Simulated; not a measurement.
K₃IO (anti-perovskite, Pm-3m) under volume change, DFT-PBE with PAW potentials, scaled uniformly.

```
V (Å³/atom)  E − E(relaxed) (meV/atom)  P (GPa)  gap on the k-mesh (eV)
-----------  -------------------------  -------  ----------------------
28.269                            17.4     2.17                    1.24
29.200                               …        …                       …
30.132                               …        …                       …
31.064                             0.0     0.01                    1.04
31.996                             1.5    -0.51                    0.98
32.928                             5.7    -0.94                    0.93
33.860                            12.3    -1.30                    0.88
```

### Question
What belongs in the gaps?

### Answer

- 30.132, E − E(relaxed) (meV/atom): 1.7
- 30.132, P (GPa): 0.61
- 30.132, gap on the k-mesh (eV): 1.10
- 29.200, E − E(relaxed) (meV/atom): 7.3
- 29.200, P (GPa): 1.33
- 29.200, gap on the k-mesh (eV): 1.16

### Question
What does a third-order Birch–Murnaghan fit give for V₀, B₀ and B′?

### Answer
V₀ = 31.07 Å³/atom, B₀ = 18.5 GPa, B′ = 4.6.

### Question
How does the gap respond to pressure near equilibrium?

### Answer
dE_g/d ln V ≈ -2.0 eV, so dE_g/dP = −(dE_g/d ln V)/B₀ ≈ 110 meV/GPa (for the gap sampled on this mesh).

The workflow started from an entry of the Crystallography Open Database (COD). Whether it is the stable phase at ambient conditions was not checked. Symmetry was held in the PBE relaxation; its stability against distortions is not shown here. Spin–orbit coupling is left out wherever it is not named.

Potentials: the later of the program's two PAW sets.
